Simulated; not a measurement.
IrOs3 (Cu3Au type, Pm-3m) under volume change, r²SCAN in a plane-wave PAW code, scaled uniformly.

| V (Å³/atom) | E − E(relaxed) (meV/atom) | P (GPa) |
|---|---|---|
| 12.817 | 175.9 | 48.66 |
| 13.240 | 73.5 | 29.57 |
| 13.662 | 17.3 | 13.50 |
| 14.085 | 0.0 | 0.00 |
| 14.507 | 15.4 | -11.34 |
| 14.930 | 58.2 | -20.85 |
| 15.353 | 124.0 | -28.80 |

### Question
What does a third-order Birch–Murnaghan fit give for V₀, B₀ and B′?

### Answer
V₀ = 14.09 Å³/atom, B₀ = 411 GPa, B′ = 4.8.

The start of the workflow was typed in or built on a structure type; neither database checked (COD, Materials Project) lists it. Its standing as an ambient phase is unchecked. The r²SCAN relaxation kept the symmetry of its start; its stability against distortions is not shown here. No spin polarisation was allowed. Spin–orbit coupling is left out wherever it is not named.

Potentials: the earlier of the program's two PAW sets. The files were generated under PBE; for other functionals the program regenerates the frozen cores, and for LDA and PBEsol the local potential too.
